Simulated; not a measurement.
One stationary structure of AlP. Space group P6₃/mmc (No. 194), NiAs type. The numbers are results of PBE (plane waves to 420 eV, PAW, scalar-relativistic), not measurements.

```cif
data_Al2P2
_chemical_formula_sum 'Al2 P2'
_space_group_name_H-M_alt 'P63/mmc'
_space_group_IT_number 194
_space_group_name_Hall '-P 6c 2c'
_cell_length_a 3.61126
_cell_length_b 3.61126
_cell_length_c 5.75157
_cell_angle_alpha 90.000
_cell_angle_beta 90.000
_cell_angle_gamma 120.000
loop_
_atom_site_label
_atom_site_type_symbol
_atom_site_symmetry_multiplicity
_atom_site_Wyckoff_symbol
_atom_site_fract_x
_atom_site_fract_y
_atom_site_fract_z
_atom_site_occupancy
Al1 Al 2 a 0.00000 0.00000 0.00000 1
P1 P 2 c 0.33333 0.66667 0.25000 1
```

For AlP, the volume per atom is 16.24 Å³, the band gap comes out as zero (metallic) and the density of states at the Fermi level comes out as about 0.19 states/eV/atom (0.05 eV Fermi–Dirac broadening, 15×15×8 k-mesh). The shortest distances comes out as Al–P 2.53 Å; Al–Al 2.88 Å; P–P 3.55 Å and the k-mesh comes out as 15×15×8.

Band energies at high-symmetry points (eV from the Fermi level; labels of this space group; no spin-orbit coupling), from −5 eV up to 1.1 eV:

```tsv
point	energies
Γ	-0.57 -0.57 -0.33 -0.33 0.58
M	-4.29 -3.45 -2.84 -0.50
K	-4.45 -3.79 -3.79 -3.26 -3.26 -1.38
A	-3.76 -3.76 -0.36 -0.36 -0.36 -0.36
L	-1.99 -1.99 -1.98 -1.98
H	-0.49 -0.49
```

No spin polarisation in the result.

The run could not lose the symmetry of its start; a randomly shaken copy of 8 atoms returns to this structure.

All atoms sit on sites fixed by symmetry, so only the cell could relax.

The relaxed structure has the type that AlP is known to take under pressure; here it was relaxed at zero pressure, from a generated start.
